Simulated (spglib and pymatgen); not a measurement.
## LaWN₃ in R3c

```cif
data_La6N18W6
_chemical_formula_sum 'La6 W6 N18'
_space_group_name_H-M_alt 'R3c :H'
_space_group_IT_number 161
_space_group_name_Hall 'R 3 -2"c'
_cell_length_a 5.68674
_cell_length_b 5.68674
_cell_length_c 13.92502
_cell_angle_alpha 90.000
_cell_angle_beta 90.000
_cell_angle_gamma 120.000
loop_
_atom_site_label
_atom_site_type_symbol
_atom_site_symmetry_multiplicity
_atom_site_Wyckoff_symbol
_atom_site_fract_x
_atom_site_fract_y
_atom_site_fract_z
_atom_site_occupancy
La1 La 6 a 0.00000 0.00000 0.03577 1
W1 W 6 a 0.00000 0.00000 0.28388 1
N1 N 18 b 0.00095 0.55149 0.05401 1
```

Q: How many optical modes are there at Γ, of which symmetry, and which show in IR and Raman spectra?

A: Point group 3m, 10 atoms in the primitive cell, 30 modes. Γ = 5A1 + 5A2 + 10E. Acoustic: A1 + E. IR active: 4A1 + 9E. Raman active: 4A1 + 9E. Silent: 5A2. (Labels as in phonopy's character tables, standard setting.)

The structure is the DFT-relaxed one (GGA, GGA+U or r2SCAN) of Materials Project entry mp-989524. By spglib and pymatgen, symprec 0.01 Å.
